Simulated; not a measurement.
BeTe in space group P6_222 (No. 180; Be on 3d, Te on 3c) at seven volumes, PBE (plane waves, PAW), shape and atoms relaxed at each. One row is withheld.

```json
[
 {"V (Å³/atom)": "19.048", "P (GPa)": "7.01", "gap on the k-mesh (eV)": "1.26"},
 {"V (Å³/atom)": "19.676", "P (GPa)": "4.31", "gap on the k-mesh (eV)": "1.32"},
 {"V (Å³/atom)": "20.304", "P (GPa)": "1.99", "gap on the k-mesh (eV)": "1.37"},
 {"V (Å³/atom)": "20.932", "P (GPa)": "0.00", "gap on the k-mesh (eV)": "1.41"},
 {"V (Å³/atom)": "21.560", "P (GPa)": "-1.71", "gap on the k-mesh (eV)": "1.45"},
 {"V (Å³/atom)": "22.188", "P (GPa)": "-3.18", "gap on the k-mesh (eV)": "1.49"},
 {"V (Å³/atom)": "22.816", "P (GPa)": "?", "gap on the k-mesh (eV)": "?"}
]
```

### Question
Fit the shown pressures and predict the withheld one.

### Answer
P = (3/2)B₀(x^(7/2) − x^(5/2))[1 + (3/4)(B′ − 4)(x − 1)] with x = (V₀/V)^(2/3). Least squares on the six rows gives V₀ = 20.932 Å³/atom, B₀ = 61.4 GPa, B′ = 4.04. At V = 22.816, x = 0.9442 and P = -4.45 GPa. The run itself gave -4.44 GPa.

### Question
Do the same for the gap.

### Answer
A parabola in y = ln(V/V₀) gives E_g = 1.41 + (1.4)y + (-2)y² eV; at y = 0.0862 that is 1.52 eV. The run gave 1.52 eV.

A made-up cell: these elements were put on the sites of a structure type; neither database checked (COD, Materials Project) lists it. COD files the formula under space group No. 216, so this cell is another polymorph or a model. Its standing as an ambient phase is unchecked. The cell was relaxed with PBE under the symmetry of its start; whether a distortion lowers the energy is not shown. Scalar-relativistic: spin–orbit coupling is off unless named, which matters more the heavier the elements.

Potentials: the later of the program's two PAW sets.
